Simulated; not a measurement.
The relaxed structure here is a generated cell of Pd: the first start was made by placing the elements on the sites of a structure type, and the end was not matched to a known phase here, so it may be hypothetical. Known forms of Pd include space group No. 225.

The end point of a relaxation of Pd. Space group Im-3m (No. 229), bcc (W type). Computed with PBEsol (plane waves to 420 eV, PAW, scalar-relativistic).

```cif
data_Pd
_chemical_formula_sum 'Pd1'
_space_group_name_H-M_alt 'P 1'
_space_group_IT_number 1
_cell_length_a 2.67103
_cell_length_b 2.67103
_cell_length_c 2.67103
_cell_angle_alpha 109.471
_cell_angle_beta 109.471
_cell_angle_gamma 109.471
loop_
_space_group_symop_operation_xyz
  'x, y, z'
loop_
_atom_site_label
_atom_site_type_symbol
_atom_site_fract_x
_atom_site_fract_y
_atom_site_fract_z
_atom_site_occupancy
Pd1 Pd 0.00000 0.00000 0.00000 1
```

For Pd, the volume per atom is 14.67 Å³, the band gap comes out as no gap (metallic) and the density of states at the Fermi level is about 1.3 states/eV/atom (0.05 eV Fermi–Dirac broadening, 21×21×21 k-mesh). The shortest distances comes out as Pd–Pd 2.67 Å and the k-mesh is 21×21×21.

No spin polarisation in the result.

The run could not lose the symmetry of its start: the end is stationary, and may be a saddle point rather than a minimum.

It was reached from a disturbed copy of a P6/mmm (No. 191) cell, against which it lies -0.07 eV/atom.
